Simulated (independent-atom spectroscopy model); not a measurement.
Calculated: angle-resolved photoelectron peak ratio of a uniform film on a substrate, with effective attenuation lengths from TPP-2M inelastic mean free paths (nominal band gaps) corrected for elastic scattering by the single-scattering albedo, Dirac-Hartree-Slater cross sections, magic-angle geometry in the dipole approximation. Angles are from the surface normal. Film Co (8.04 g/cm³) on Si (2.33 g/cm³), photon energy 9251.7 eV, peaks Co 1s (film) and Si 1s (substrate).

Attenuation lengths: 1.86 nm for the film peak in the film, 7.50 nm for the substrate peak in the film and 12.1 nm in the substrate.

Problem. The model is R = R∞·[1 − exp(−d/(L_f cos θ))]/exp(−d/(L_s cos θ)), with L_f and L_s the lengths of the film and substrate peaks in the film, and R∞ = 2.712 the ratio of the two bulk signals. How thick is the film?

```
emission angle (°)  film/substrate ratio
                 0                  3.07
                10                  3.10
                20                  3.22
                30                  3.44
                40                  3.80
                45                  4.05
                50                  4.38
                55                  4.82
```

Solution. d = 2.8 nm. At normal emission 1 − exp(−d/L_f) = 0.778 and exp(−d/L_s) = 0.688, which gives R ≈ 3.07.
